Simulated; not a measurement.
Mo3W and its competing phases

These are results of DFT PBE, scalar-relativistic, plane waves, PAW, not measurements. Settings: cutoff 420 eV, Γ-centred meshes spaced at most about 0.3 Å⁻¹, and about 0.25 Å⁻¹ or finer for metals (2π included), Gaussian smearing. No spin polarisation.

Formation energies are uncorrected and refer to the elements' standard structures at the same level.

These are static total energies at zero pressure. For metals, differences of a few meV/atom aren't resolved. Spin–orbit coupling, which can matter for W, is left out.

The competitors are the elements and 1 reference phase of this chemical system (from databases or known types: MoW), relaxed at the same level; other known phases may be missing.

The candidate was reached from: Mo/W ordered on a cell of K.

```cif
data_structure
_symmetry_space_group_name_H-M 'P 1'
_symmetry_Int_Tables_number 1
_cell_length_a 4.4774
_cell_length_b 4.4774
_cell_length_c 4.4774
_cell_angle_alpha 60.000
_cell_angle_beta 60.000
_cell_angle_gamma 60.000
_cell_volume 63.47
loop_
_atom_site_label
_atom_site_type_symbol
_atom_site_fract_x
_atom_site_fract_y
_atom_site_fract_z
_atom_site_occupancy
Mo1 Mo 0.75000 0.75000 0.75000 1
Mo2 Mo 0.25000 0.25000 0.25000 1
Mo3 Mo 0.00000 0.00000 0.00000 1
W1 W 0.50000 0.50000 0.50000 1
```

**Question.** Is it stable, and against what?

**Answer.** Too close to call. Its formation energy is -0.004 eV/atom. The lowest competing mixture at this composition is this:

```csv
phase,space group,source,share of atoms,ΔE_f (eV/atom)
Mo,-,element,0.5000,0.000
MoW,Cmmm (No. 65),Materials Project,0.5000,-0.002
```

The mixture lies at -0.001 eV/atom, and the candidate lies level with it within the noise. The candidate matches no cell in the subsets of the Crystallography Open Database and the Materials Project at hand. Checks: no imaginary mode on a 2×2×2 q mesh. It has the BiF3 (D0_3) type.
